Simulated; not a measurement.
Ba$_{4}$P$_{2}$O in space group Cmce (No. 64; Ba on 8f, Ba on 8e, P on 8f, O on 4a) under volume change, DFT-r²SCAN with PAW potentials, shape and atoms relaxed at each volume.

```csv
V (Å³/atom),E − E(relaxed) (meV/atom),P (GPa),gap on the k-mesh (eV)
29.033,40.1,4.85,1.13
29.990,16.9,2.98,1.18
30.947,4.0,1.38,1.23
31.904,0.0,0.00,1.28
32.861,3.6,-1.17,1.32
33.818,13.7,-2.17,1.36
34.775,29.3,-3.02,1.40
```

What does a third-order Birch–Murnaghan fit give for V₀, B₀ and B′?

V₀ = 31.91 Å³/atom, B₀ = 42.1 GPa, B′ = 4.2.

How does the gap respond to pressure near equilibrium?

dE_g/d ln V ≈ 1.5 eV, so dE_g/dP = −(dE_g/d ln V)/B₀ ≈ -35 meV/GPa (for the gap sampled on this mesh).

The first step of the workflow began from a Materials Project structure, measured or hypothetical; the Crystallography Open Database copy checked does not list it. Whether it is the stable phase at ambient conditions was not checked. The cell was relaxed with r²SCAN under the symmetry of its start; its stability against distortions is not shown here. Spin–orbit coupling is left out wherever it is not named.

Potentials: the later of the program's two PAW sets.
